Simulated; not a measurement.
One crystal and one scan (frozen-phonon scan) at two levels, PBEsol (plane waves to 420 eV, PAW, scalar-relativistic) and PBE (plane waves to 420 eV, PAW, scalar-relativistic), each from its own relaxed cell and on its own mesh. The cell shown is that of PBEsol.

Starting cell, hypothetical TaAs (CsCl type):

```yaml
crystal:
  lattice:
    - [6.35623, 0.00000, 0.00000]
    - [0.00000, 3.17812, 0.00000]
    - [0.00000, 0.00000, 3.17812]
  atoms:
    - { symbol: Ta, position: [0.00000, 0.00000, 0.00000] }
    - { symbol: Ta, position: [0.50000, 0.00000, 0.00000] }
    - { symbol: As, position: [0.25000, 0.50000, 0.50000] }
    - { symbol: As, position: [0.75000, 0.50000, 0.50000] }
```

The atoms are displaced by Q × the pattern below (from a DFPT mode at X = (0.5, 0.0, 0.0), largest move 1; Q in Å), at fixed cell. It is one choice among 2 degenerate patterns. (q is in reciprocal vectors of the primitive cell; the cell shown is doubled to hold the pattern.)

```csv
atom,x,y,z
Ta1,0.000,0.000,1.000
Ta2,0.000,0.000,-1.000
```

Atoms not listed stay in place.

Spin-orbit coupling is left out, though Ta is heavy. TaAs is run without spin polarisation. TaAs was placed on the CsCl prototype; in this space group it isn't among the measured cells at hand, so it is a hypothetical phase, unless it forms under other conditions. TaAs was relaxed with its symmetry unable to fall. With partly filled bands, energies and forces of such displacements shift with the k mesh and the smearing. Percentages come from the unrounded values. Both scans cover Q from -0.180 to 0.180 Å.

Results of PBEsol:

```
Quantity                                                                                                                                           Value
----------------------------------------------------------------------------------------  --------------------------------------------------------------
Lattice constant a (Å)                                                                                                                             3.178
Energy at Q = 0.180 Å (meV/cell)                                                                                                                     189
Harmonic wavenumber from the curvature (finite differences) (cm⁻¹ (negative: imaginary))                                                              94
Space group of the distorted cell                                                                                      Pmma (No. 51), lowered from Pm-3m
Symmetry of the curve                                                                                                      even: the same for both signs
Shape of the curve                                                                        a single well with its minimum at or next to zero displacement
```

Estimate the PBE values.


```csv
quantity,PBE,PBEsol − PBE
Lattice constant a (Å),3.215,-0.037 (-1.1 %)
Energy at Q = 0.180 Å (meV/cell),175,+14 (+8 %)
Harmonic wavenumber from the curvature (finite differences) (cm⁻¹ (negative: imaginary)),91,+3 (+4 %)
```

PBEsol gives the higher value for: energy at Q = 0.180 Å; harmonic wavenumber from the curvature. PBEsol gives the lower value for: lattice constant a. Both give the same space group of the distorted cell: Pmma (No. 51), lowered from Pm-3m.

(A displaced cell: forces are minus the slopes of the energy, force constants its curvatures, and phonons follow from these.)
